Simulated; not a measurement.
Polymorphs of ScAsS

All numbers below come from an electronic-structure code, DFT PBE, scalar-relativistic, plane waves, PAW. All cells share a 420 eV cutoff and Γ-centred k meshes spaced at most about 0.3 Å⁻¹ (about 0.25 or finer for metals, 2π included). No spin polarisation.

The zero of energy is the elements' standard structures at the same level; no fitted shifts are applied.

These are static total energies at zero pressure. The comparison covers the computed candidates alone. No dispersion correction is applied, so the spacing and binding between layers, chains or molecules are poorly described (P3m1), and this can change margins and order among such cells. The reference forms of As and S are held partly by dispersion forces, which this level lacks.

Invented guesses were relaxed alike, and ends that match in structure were merged. ΔE counts from the first row. Coordination counts S atoms around As and Sc (those within 1.25 times the shortest such distance or 1.15 times the sum of covalent radii, 1.27 where that leaves under three; the shortest distance is added where it exceeds 1.18 times the sum of covalent radii). The ends were matched against large subsets of the Crystallography Open Database and the Materials Project, so a missing match doesn't prove that a structure is unreported.

```csv
#,reached from,type and space group,atoms,Å³/atom,coordination,ΔE (meV/atom),gap on mesh (eV),in databases
1,"a relaxed cell, shaken at random and relaxed again",P2 (No. 3),6,21.1,"Sc 3, As 1",0,0.00,no match
2,IrOsRu type (P3m1),P3m1 (No. 156),3,23.9,"Sc 3, As 6 from 3.8 Å",186,0.00,no match
3,random cell,P4/mmm (No. 123),3,24.3,"Sc 2, As 8 from 3.7 Å",366,0.00,no match
4,MgNiH type (P4/mmm),P4/mmm (No. 123),3,21.8,"Sc 4, As 2",381,0.00,no match
5,GdZnSi type (P-6m2),P-6m2 (No. 187),3,18.8,"Sc 6, As 3",569,0.00,no match
6,YbCuGe type (P6_3/mmc),P6_3/mmc (No. 194),6,19.0,"Sc 6, As 3",602,0.00,no match
7,random cell,P4/mmm (No. 123),3,23.3,"Sc 2, As 4 from 2.7 Å",817,0.00,no match
```

The lowest: Space group P2 (No. 3), monoclinic, a = 3.643 Å, b = 3.963 Å, c = 8.900 Å, β = 100.5°. Sc has 3 S at 2.62–2.75 Å and 4 As at 2.71–2.86 Å; As is surrounded by 1 S at 2.33 Å and 4 Sc at 2.71–2.86 Å; S on its first site has 2 As at 2.33 Å and 2 Sc at 2.75 Å; around S on its second site lie 4 Sc at 2.62–2.66 Å. Its energy over the elements is −1.00 eV/atom. A negative formation energy is needed for stability but isn't enough: competing phases decide. An observed structure of this formula, if there is one, may be missing.

```cif
data_structure
_symmetry_space_group_name_H-M 'P 1'
_symmetry_Int_Tables_number 1
_cell_length_a 3.6425
_cell_length_b 3.9632
_cell_length_c 8.9005
_cell_angle_alpha 90.000
_cell_angle_beta 100.478
_cell_angle_gamma 90.000
_cell_volume 126.34
loop_
_atom_site_label
_atom_site_type_symbol
_atom_site_fract_x
_atom_site_fract_y
_atom_site_fract_z
_atom_site_occupancy
Sc1 Sc 0.89696 0.51704 0.78556 1
Sc2 Sc 0.10304 0.51704 0.21444 1
As1 As 0.33574 0.02233 0.70515 1
As2 As 0.66426 0.02233 0.29485 1
S1 S 0.00000 0.32021 0.50000 1
S2 S 0.50000 0.60059 0.00000 1
```

The second: Space group P3m1 (No. 156), trigonal, a = 3.472 Å, c = 6.857 Å. Around Sc lie 3 S at 2.43 Å and 3 As at 3.00 Å; around As lie 3 Sc at 3.00 Å; around S lie 3 Sc at 2.43 Å. The shortest distance is 2.33 Å (As–S) in the first and 2.43 Å (Sc–S) in the second. Shaken at random and relaxed again, row 3 falls into row 1, 0.37 eV/atom lower, so it is a saddle point or a shallow minimum. Cells without such a test can be saddle points.

```
Sc As S
1.0
     3.47160    0.00000    0.00000
    -1.73580    3.00649    0.00000
     0.00000    0.00000    6.85730
Sc As S
1 1 1
Direct
  0.00000 0.00000 0.37496
  0.33333 0.66667 0.04932
  0.66667 0.33333 0.57571
```

Some structure types and database cells were kept out of the candidates from the start, so a known form may be missing.
